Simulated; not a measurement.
A run. Input:

Input:
```yaml
crystal:
  lattice:
    - [5.2419212524, 0.0, 0.0]
    - [-2.6209606262, 4.5396369692, 0.0]
    - [0.0, 0.0, 4.1869290691]
  atoms:
    - { symbol: Co, position: [0.5, 0.0, 0.0] }
    - { symbol: Co, position: [0.5, 0.5, 0.0] }
    - { symbol: Co, position: [0.0, 0.5, 0.0] }
    - { symbol: Sn, position: [0.0, 0.0, 0.0] }
    - { symbol: Sn, position: [0.3333333333, 0.6666666667, 0.5] }
    - { symbol: Sn, position: [0.6666666667, 0.3333333333, 0.5] }
kpoints:
  mp_grid: { grid: [9, 9, 10] }
  band_path:
    path:
      - [[0.0, 0.0, 0.0], [0.5, 0.0, 0.0], [0.3333333333, 0.3333333333, 0.0], [0.0, 0.0, 0.0], [0.0, 0.0, 0.5], [0.5, 0.0, 0.5], [0.3333333333, 0.3333333333, 0.5], [0.0, 0.0, 0.5]]  # Γ-M-K-Γ-A-L-H-A
      - [[0.5, 0.0, 0.5], [0.5, 0.0, 0.0]]  # L-M
      - [[0.3333333333, 0.3333333333, 0.5], [0.3333333333, 0.3333333333, 0.0]]  # H-K
    npoints: 12
hamiltonian:
  xc: r2scan
  pseudopotentials: { kind: paw }
scf:
  n_extra_bands: 12
  convergence: { dr2_threshold: 0.0000000001 }
  occupations: { method: gaussian, width: 0.1 }
checkpoint: { write: metal.run }
output:
  forces: true
  stress: true
  eigenvalues: true
  cutoff_correction: 700 eV
  dos:
    e_range: [-15.0, 12.0]
    de: 0.05
    nscf_kmesh: { grid: [14, 14, 15] }
    projected: { site_lists: { cell: [Co, Sn] } }
```

Output (shortened):

```
Pseudopotential: Co, paw, valence charge 17
Pseudopotential: Sn, paw, valence charge 14
Functional definition: r2SCAN
Crystal: 6 atoms, lattice volume = 99.634 Å³
Basis set: ecut = 500 eV, 2583 PW (Γ), exchange–correlation on 160×160×128 points (64 copies of the dense FFT grid, shifted against one another)
Bands: 59, of which v1, the nominal top of the filled ones, is band 47 counted from 1 (46 counted from 0)
Symmetry: 24 space group operations
Space group: P6/mmm (ITA 191), of the structure as read, at distance tolerance 4.6e-5 Å
k-points: 72 of 810
SCF iter   1: F=—  HF=-33510.117425 eV  |F-HF|=—  |Δ(HF+E_count)|=         —  Δρ=2.64e-2  dr2=6.52e-1  dr2_τ=1.34e-1  ethr=1.77e-3  ⟨swp⟩=5.9  Hψ=16225  notcnv=0  defer=115
preconditioner: auto → LDOS
SCF iter   2: F=—  HF=-33510.579515 eV  |F-HF|=—  |Δ(HF+E_count)|=   4.62e-1  Δρ=6.68e-2  dr2=3.65e0  dr2_τ=2.51e-2  ethr=7.02e-4  ⟨swp⟩=3.0  Hψ=7050  notcnv=0  defer=407  recentre
SCF iter   3: F=—  HF=-33510.234759 eV  |F-HF|=—  |Δ(HF+E_count)|=   3.45e-1  Δρ=1.68e-2  dr2=2.22e-1  dr2_τ=3.11e-3  ethr=7.02e-4  ⟨swp⟩=2.9  Hψ=6622  notcnv=0  defer=399
SCF iter   4: F=—  HF=-33510.213135 eV  |F-HF|=—  |Δ(HF+E_count)|=   2.16e-2  Δρ=1.26e-3  dr2=1.42e-3  dr2_τ=1.24e-4  ethr=2.39e-4  ⟨swp⟩=2.0  Hψ=5129  notcnv=0  defer=399
SCF iter   5: F=—  HF=-33510.213218 eV  |F-HF|=—  |Δ(HF+E_count)|=   8.37e-5  Δρ=8.69e-4  dr2=6.19e-4  dr2_τ=6.93e-6  ethr=1.53e-6  ⟨swp⟩=2.1  Hψ=5217  notcnv=0  defer=399
SCF iter   6: F=—  HF=-33510.213213 eV  |F-HF|=—  |Δ(HF+E_count)|=   5.81e-6  Δρ=4.01e-4  dr2=1.25e-4  dr2_τ=4.47e-6  ethr=6.66e-7  ⟨swp⟩=1.0  Hψ=3856  notcnv=0  defer=399
SCF iter   7: F=—  HF=-33510.213203 eV  |F-HF|=—  |Δ(HF+E_count)|=   9.22e-6  Δρ=2.96e-5  dr2=8.46e-7  dr2_τ=1.74e-7  ethr=1.34e-7  ⟨swp⟩=1.8  Hψ=4326  notcnv=0  defer=399
SCF iter   8: F=—  HF=-33510.213207 eV  |F-HF|=—  |Δ(HF+E_count)|=   3.66e-6  Δρ=7.75e-6  dr2=5.29e-8  dr2_τ=2.75e-9  ethr=9.10e-10  ⟨swp⟩=2.0  Hψ=5556  notcnv=0  defer=399
SCF iter  12: F=-33510.213207 eV  HF=-33510.213207 eV  |F-HF|=0.00e0  |Δ(HF+E_count)|=  7.28e-12  Δρ=1.18e-7  dr2=1.18e-11  dr2_τ=1.08e-12  ethr=1.00e-12  ⟨swp⟩=3.0  Hψ=12660  notcnv=0
SCF 1 converged in 12 iterations: F = -33510.213207 eV  dr2 = 1.18e-11
NSCF: frozen V_eff on 111 k-points
NSCF: frozen V_eff on 192 k-points
SCF converged after 12 iterations
Free energy (F): -33510.213207 eV
Harris-Foulkes:  -33510.213207 eV  (|F-HF|=0.00e0)
Internal energy: -33510.204764 eV  (E = F + TS)
E sigma→0 (E₀):  -33510.208986 eV
Entropy (-TS):   -0.008443 eV (-1.407 meV/atom)
Estimated correction to a cutoff of 700 eV: -0.005223 eV
Fermi energy:    15.082457 eV
--- Per-component energies (eV) ---
  E_band       = -1038.390487
  E_kinetic    = 1936.844309
  E_local      = -13292.115585  (includes V_loc(G=0)·N_el)
  E_nonlocal   = 1289.018175
  E_hartree    = 6309.635791
  E_xc         = -1596.930696
  E_vxc        = -1004.720067  (∫ρ·V_xc dr)
  E_paw        = -17070.499029  (= ΣΔE_a)
  E_vpaw       = -2650.967141  (= ΣTr[D̂ρ^β])
  E_aug_tail   = 0.000108  (compensation charges beyond the density's cutoff)
  E_vtau       = 64.278572  (kinetic-family band-sum trace: ∫τ·v_τ [+ j·A + Jᵃ·Aᵃ] dr)
  E_ewald      = -11087.478177
  E_core_change = 1.320341  (= ΣΔE_core)
  E_smearing   = -0.008443  (= −TS)
  E_closure    =  0.000000  (closes the sum)
  Σ components = -33510.213207   (vs F -33510.213207, Δ=0.00e0)
  [band-id]    e_kinetic+e_local+e_nonlocal+2·e_hartree+e_vxc+e_vpaw+e_augmentation_tail+e_vtau = -1038.390048   (vs E_band -1038.390487, Δ=4.38e-4)
--- Forces (eV/Å), atoms counted from 1 ---
  atom   1  Co     0.00000000     0.00000000     0.00000000
  atom   2  Co     0.00000000     0.00000000     0.00000000
  atom   3  Co     0.00000000     0.00000000     0.00000000
  atom   4  Sn     0.00000000     0.00000000     0.00000000
  atom   5  Sn     0.00000000     0.00000000     0.00000000
  atom   6  Sn     0.00000000     0.00000000     0.00000000
  max |Σ_I F_I| component: 4.63e-18 eV/Å
--- Stress (GPa, compression-positive) ---
        0.005215       0.000000       0.000000
        0.000000       0.005215       0.000000
        0.000000       0.000000      -0.009655
  P = ⅓ Tr σ = 0.0003 GPa (0.003 kbar)
--- Band table (eV; the first three rows and the last of 72) ---
  k-point 0: bands = ["-82.7378", "-82.7234", "-82.7234", "-44.6719", "-44.6621", "-44.6464", "-44.6464", "-44.6061", "-44.6061", "-44.5318", "-44.5246", "-44.5246", "-7.2259", "-7.1042", "-7.1042", "-7.0566", "-7.0566", "-6.9701", "-6.9525", "-6.9525", …
  k-point 1: bands = ["-82.7378", "-82.7234", "-82.7234", "-44.6718", "-44.6622", "-44.6464", "-44.6464", "-44.6061", "-44.6061", "-44.5318", "-44.5246", "-44.5246", "-7.2241", "-7.1054", "-7.1054", "-7.0561", "-7.0561", "-6.9670", "-6.9645", "-6.9645", …
  k-point 2: bands = ["-82.7378", "-82.7234", "-82.7234", "-44.6716", "-44.6625", "-44.6464", "-44.6464", "-44.6061", "-44.6061", "-44.5317", "-44.5246", "-44.5246", "-7.2194", "-7.1083", "-7.1083", "-7.0547", "-7.0547", "-6.9836", "-6.9836", "-6.9589", …
  k-point 71: bands = ["-82.7306", "-82.7306", "-82.7234", "-44.6547", "-44.6547", "-44.6463", "-44.6151", "-44.6151", "-44.5843", "-44.5522", "-44.5522", "-44.5470", "-7.2007", "-7.1578", "-7.1031", "-7.1031", "-7.0332", "-7.0332", "-6.9926", "-6.9388", …
```

Cost: about 2.5 core-minutes (a rough figure) on shared cores.

Symmetry was held in the r²SCAN relaxation. The run is not spin-polarised. Spin–orbit coupling is left out wherever it is not named.

Potentials: the later of the program's two PAW sets.

The program is a plane-wave DFT code.
